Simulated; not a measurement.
As (fcc (Cu type), Fm-3m) under volume change, LDA in a plane-wave PAW code, scaled uniformly.

| V (Å³/atom) | E − E(relaxed) (meV/atom) | P (GPa) |
|---|---|---|
| 16.512 | 52.9 | 11.15 |
| 17.056 | 22.4 | 6.92 |
| 17.600 | 5.3 | 3.20 |
| 18.145 | 0.0 | 0.00 |
| 18.689 | ? | ? |
| 19.233 | 17.4 | -4.80 |
| 19.778 | ? | ? |

**Question.** Some entries are withheld; supply them.

**Answer.** 
- 19.778, E − E(relaxed) (meV/atom): 37.2
- 19.778, P (GPa): -6.79
- 18.689, E − E(relaxed) (meV/atom): 4.7
- 18.689, P (GPa): -2.66

**Question.** What does a third-order Birch–Murnaghan fit give for V₀, B₀ and B′?

**Answer.** V₀ = 18.15 Å³/atom, B₀ = 95.6 GPa, B′ = 4.4.

The cell is a constructed one: a structure type filled with these elements; neither database checked (COD, Materials Project) lists it. It is not the phase usual at ambient conditions (space group No. 166). The cell was relaxed with LDA under the symmetry of its start. At this level the phase is mechanically unstable.

Potentials: the earlier of the program's two PAW sets. The files were generated under PBE; for other functionals the program regenerates the frozen cores, and for LDA and PBEsol the local potential too.
